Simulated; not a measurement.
CsAu (CsCl type, Pm-3m), the unnamed program at the PBE level (PAW), all energies at zero smearing, with the estimated change up to a 700 eV cutoff added, with one set of potentials and settings (totals compare only within such a set). Cell of 2 atoms (1 Au, 1 Cs): -18820.734 eV.

```tsv
element	reference phase	E (eV/atom)
Au	Fm-3m, 1 atoms in the cell	-13149.3277
Cs	P6_3/mmc, 2 atoms in the cell	-5670.7673
```

Formation energy per atom, worked out: (-18820.734 − 1×(-13149.3277) − 1×(-5670.7673))/2 = -0.320 eV/atom (-31 kJ per mol of atoms), at 0 K, without zero-point energy or fitted corrections.

The workflow started from an entry of the Crystallography Open Database (COD, 293 K). Its standing as an ambient phase is unchecked. The PBE relaxation kept the symmetry of its start; its stability against distortions is not shown here. The references are the lowest solids computed at this level, not always the standard phases. Spin–orbit coupling is left out wherever it is not named.

Potentials: the later of the program's two PAW sets.
